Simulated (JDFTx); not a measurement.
System: LiAl(111) (Fd-3m bulk; lattice of mp-1067, not re-optimised at this level), 1x1 cell of 12 atoms in 12 planes (Al outermost, slab composition Li6Al6), area 17.33 Å² a face, 10.1 Å between the outermost planes in a cell 26.0 Å high; k mesh 6×6×1, Fermi width 0.01 Ha, no spin polarisation. Whether this polymorph is the ambient one wasn't checked.

Profiles through the double layer of this slab, charged, in linear PCM (GLSSA13), water, 2 M NaCl; PBE, GBRV ultrasoft potentials, plane waves to 20/100 Ha, JDFTx (a modified build). z is the height above the outermost atoms, φ the plane-averaged electrostatic potential energy of an electron (zero in the bulk liquid), ρ_b the bound charge of solvent and ions, s the cavity shape function (0 in the solid, 1 in the liquid).

```tsv
z (Å)	n (e/Å³)	s	φ (eV)	ρ_b (10⁻³ e/Å³)
1.01	0.0522	0.00	-0.506	0.71
1.47	0.0242	0.00	-0.058	4.72
1.94	0.0096	0.06	0.065	6.53
2.40	0.0036	0.36	0.047	4.06
2.87	0.0013	0.84	0.035	1.60
3.33	0.0005	0.99	0.028	0.57
3.79	0.0002	1.00	0.023	0.22
4.26	0.0001	1.00	0.018	0.09
4.72	0.0000	1.00	0.015	0.04
5.19	0.0000	1.00	0.012	0.02
5.65	0.0000	1.00	0.010	0.02
6.12	0.0000	1.00	0.008	0.01
6.58	0.0000	1.00	0.006	0.01
7.04	0.0000	1.00	0.005	0.01
7.51	0.0000	1.00	0.004	0.00
```

Task: Is the electrode positively or negatively charged, and roughly by how much?

Result: Negatively: σ = -13.9 μC/cm² per face. The liquid's bound charge is of the opposite sign overall, and far from the surface φ decays with the screening length (2.1 Å).
